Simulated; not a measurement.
BeSnP₂, ordered on the zincblende lattice (R3m) with 4 atoms a cell, relaxed with r2SCAN. Space group R3m (No. 160), trigonal; conventional cell a = 3.838 Å, c = 18.903 Å, 20.09 Å³ an atom. Be has 4 P at 2.24–2.25 Å; Sn has 4 P at 2.46–2.51 Å; P has 3 Be at 2.25 Å and 1 Sn at 2.46 Å; P has 1 Be at 2.24 Å and 3 Sn at 2.51 Å.

The axes x, y and z are those of this cell:
```yaml
crystal:
  lattice:
    - [1.91885, 1.10785, 6.30084]
    - [-1.91885, 1.10785, 6.30084]
    - [0.00000, -2.21570, 6.30084]
  atoms:
    - { symbol: Be, position: [0.00690, 0.00690, 0.00690] }
    - { symbol: Sn, position: [0.49238, 0.49238, 0.49238] }
    - { symbol: P, position: [0.36227, 0.36227, 0.36227] }
    - { symbol: P, position: [0.88845, 0.88845, 0.88845] }
```

Unstrained: PBE gives an indirect gap of 0.522 eV, from Γ to F; the least direct gap is 0.836 eV at Γ. With r2SCAN the valence top lies at Γ and the conduction bottom at F, 0.772 eV higher; the smallest vertical gap, at Γ, is 1.207 eV. With HSE06 the valence top lies at Γ and the conduction bottom at F, 1.210 eV higher; the smallest vertical gap, at Γ, is 1.620 eV. Meshes: PBE 8×8×8, r2SCAN 8×8×8, HSE06 6×6×6. Strains are changes of length per length. After each strain the atoms were relaxed again with r2SCAN within the symmetry that the strain leaves, so tilts or polar shifts that break it weren't tested; points keep the names that they have in the unstrained zone. (Calculated; spin-unpolarised; the phase may be known or hypothetical.)

Q: Estimate what uniaxial +1.92 % along x, other directions held does to the gap.

A: PBE: the gap goes from 0.522 to 0.377 eV (-0.145 eV); with r2SCAN the top three valence levels at Γ, grouped 2+1 from the top over 391 meV, become 1+1+1 over 409 meV. r2SCAN: the gap goes from 0.772 to 0.619 eV (-0.153 eV). The r2SCAN energy rises by 3.4 meV an atom.

No spin-orbit coupling is included; it can move band edges with weight on the heavy atoms by tenths of an eV.

The splittings at Γ are without spin-orbit coupling, which regroups them where it is of like size or larger.

Wall times with 4 atoms in the input: PBE single point (2 runs), 4.2 to 8.9 s each; r2SCAN single point (2 runs), 8.3 to 19 s each; HSE06 single point, 2.5 min. They ran on 4 threads of Arm Neoverse V1 (where recorded). Launch command of the longest: `dft run input.yaml --threads 4 --pin off --max-ram 4608MiB --backend cpu --events-out ev --progress --plain --runs-dir out`. The times give a sense of scale, and aren't a controlled comparison. Some hosts were shared, so the times are rough. The program was a development build.
